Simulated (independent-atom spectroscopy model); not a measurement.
**X-ray reflectivity of WSe₂ / InP**

Model calculation of the specular X-ray reflectivity by Parratt recursion with Névot-Croce roughness and Henke factors; no beam divergence or background; θ is the grazing angle of incidence, not 2θ. Photon energy 17479.3 eV; layers from the top.

| layer | density (g/cm³) | thickness (nm) | roughness of its top (nm) |
| --- | --- | --- | --- |
| WSe₂ | 8.9 | 3.59 | 0.41 |
| InP | 4.81 | substrate | 0.69 |

(θ (°), log₁₀ R): (0.100, -0.05), (0.150, -0.49), (0.200, -0.98), (0.250, -1.34), (0.300, -1.67), (0.350, -2.00), (0.400, -2.36), (0.450, -2.73), (0.500, -3.13), (0.550, -3.50), (0.600, -3.75), (0.650, -3.86), (0.700, -3.91), (0.750, -3.98), (0.800, -4.09), (0.850, -4.24), (0.900, -4.41), (0.950, -4.61), (1.000, -4.82), (1.050, -5.03), (1.100, -5.21), (1.150, -5.37), (1.200, -5.51), (1.250, -5.64), (1.300, -5.78), (1.350, -5.93), (1.400, -6.08), (1.450, -6.25), (1.500, -6.42), (1.550, -6.59), (1.600, -6.76), (1.650, -6.93), (1.700, -7.10), (1.750, -7.27), (1.800, -7.44), (1.850, -7.61), (1.900, -7.79), (1.950, -7.97), (2.000, -8.15), (2.050, -8.33)

The reflectivity stays below one half from 0.15° on. Away from its ends the grid shows no minima deeper than 0.02 in log₁₀ R, and log₁₀ R is -8.3 at 2.05°.
